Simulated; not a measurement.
SnS2 (CdI2 type), relaxed with LDA (plane waves, PAW): a = b = 3.6322 Å, c = 5.7006 Å, α = β = 90.00°, γ = 120.00°.

| Quantity | Result |
|---|---|
| gap (eV) | 1.02 |
| ΔH_f (eV/atom) | -0.43 |
| B₀ by P(V) fit (GPa) | 27.5 |
| electron conductivity mass (mₑ) | 0.34 |

Q: The same phase is relaxed and computed with PBE in the same code. What are the cell and these values now?

A: a = 3.7024 Å, b = 3.7024 Å, c = 6.9831 Å, α = 90.00°, β = 90.00°, γ = 120.00°.

- gap (eV): 1.54
- ΔH_f (eV/atom): -0.39
- B₀ by P(V) fit (GPa): 2.3
- electron conductivity mass (mₑ): 0.57

Relaxed far from the usual cell of the phase: SnS2, CdI2 type with PBE. Weakly bound layers, chains or molecules computed without a dispersion correction, so cells and soft constants are ill determined: SnS2, CdI2 type with LDA; SnS2, CdI2 type with PBE. All cells were relaxed under the symmetry of their starts (and spin orders); stability against distortions was not tested throughout. Spin–orbit coupling is left out wherever it is not named.

Potentials: the later of the program's two PAW sets.

The program is a plane-wave DFT code.

Formation energies count from the lowest solids of the elements computed at the same level, not from gases.
